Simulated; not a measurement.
Starting cell, NbP (NbAs type, space group I4_1md):

```
NbP
1.0
   -1.67354     1.67354     5.71338
    1.67354    -1.67354     5.71338
    1.67354     1.67354    -5.71338
Nb P
2 2
Cartesian
  0.00000   0.00000  11.41851
  0.00000   1.67354   2.84843
  0.00000   0.00000   4.76180
  1.67354   0.00000   1.90510
```

In each cell atom 2 (Nb, nearest neighbour P at 2.542 Å; its periodic images, 3.3 Å or more away, move with it) moves by s·(1.000, 0.000, 0.000) (along Cartesian x), the rest being held.

Method: PBE (plane waves to 420 eV, PAW, scalar-relativistic). k mesh 16×16×16 (Γ-centred), Fermi-Dirac smearing 0.05 eV. Energies are smeared free energies. With partly filled bands, energies and forces of such displacements shift with the k mesh and the smearing. At this level the bands of NbP touch or barely overlap. NbP is run without spin polarisation. NbP was placed on the NbAs prototype; in this space group it isn't among the measured cells at hand, so whether it has been observed is unchecked. NbP was relaxed with its symmetry unable to fall. ΔE is measured from the undisplaced structure. The last digit holds for this mesh only.

```
s (Å)   ΔE (meV/cell)
------  -------------
-0.510         1608.8
-0.408         1025.1
-0.306       withheld
-0.204          246.5
-0.102           59.7
0.000             0.0
0.102            59.7
0.204           246.5
0.306        withheld
0.408          1025.1
0.510          1608.8
```

### Question
Fit an even polynomial form (powers 2, 4, 6) to the given rows and predict ΔE at s = 0.306.

### Answer
Least squares on the 9 given rows: ΔE = (5783)·s² + (3514)·s⁴ + (-7563)·s⁶, in meV/cell with s in Å; root-mean-square residual 0.42 meV/cell. At 0.306 the fit gives 566.1 meV/cell; the calculation gives 568.0 meV/cell, so the interpolation is off by -1.9 (-0.3 %). The quadratic term alone would give 541.5 meV/cell.

(For displaced atoms, the force is minus the slope of the energy, and its curvature is a force constant, which sets phonon frequencies.)
